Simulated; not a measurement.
CaS:
Space group Fm-3m (No. 225); a = b = c = 5.633 Å, α = β = γ = 90.00°

```tsv
atom	site	symmetry	x	y	z
Ca	4a	m-3m	0.0000	0.0000	0.0000
S	4b	m-3m	0.5000	0.5000	0.5000
```
(The calculation used a cell of 2 atoms; values per cell refer to that cell.)

Relaxed with PBEsol.

Decompose the optical modes at the zone centre into irreducible representations, and say which are infrared and Raman allowed.

Point group m-3m: Γ_opt = T1u. Infrared: T1u. Raman: none.

Assign frequencies (DFPT, PBEsol in a plane-wave PAW code; without the LO–TO term).

T1u 230 cm⁻¹.

The PBEsol relaxation kept the symmetry of its start; of distortions, only those at the zone centre were tested.

Potentials: the later of the program's two PAW sets.
